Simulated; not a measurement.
ScMo3C (anti-perovskite, space group No. 221) under volume change, plane-wave PAW PBE, scaled uniformly.

| V (Å³/atom) | E − E(relaxed) (meV/atom) | P (GPa) |
|---|---|---|
| 13.742 | 95.1 | 24.29 |
| 14.195 | 40.0 | 14.92 |
| 14.648 | 9.5 | 6.88 |
| 15.101 | 0.0 | 0.00 |
| 15.554 | 8.5 | -5.89 |
| 16.007 | 32.5 | -10.93 |
| 16.460 | 69.7 | -15.24 |

Problem. What does a third-order Birch–Murnaghan fit give for V₀, B₀ and B′?

Solution. V₀ = 15.10 Å³/atom, B₀ = 212 GPa, B′ = 4.2.

Space group Pm-3m (anti-perovskite). The start of the workflow was typed in or built on a structure type; neither database checked (COD, Materials Project) lists it. Whether it is the stable phase at ambient conditions was not checked. The cell was relaxed with PBE under the symmetry of its start; its stability against distortions is not shown here. No spin polarisation was allowed.

Potentials: the earlier of the program's two PAW sets.
